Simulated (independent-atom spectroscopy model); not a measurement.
# Ion backscattering of Rb₂FeCuF₆

Material: Rb₂FeCuF₆, density 4.449 g/cm³ (from a DFT-relaxed cell). Calculated for a thin film: kinematic factor at the mean atomic weight, Rutherford cross section in the laboratory frame with L'Ecuyer screening, area = atoms × cross section. Energy loss, isotope splitting and nuclear resonances are left out, resolution is ideal, and atoms about as light as the ion give no peak.

Conditions: 2 MeV ⁴He ions, scattering angle 170°.

```
energy (keV)  assignment  relative intensity  kinematic factor  cross section (b/sr)
         856           F                16.4            0.4278                0.0974
        1504          Fe                24.6            0.7520                 0.877
        1557          Cu                30.7            0.7785                  1.09
        1660          Rb               100.0            0.8302                  1.78
```
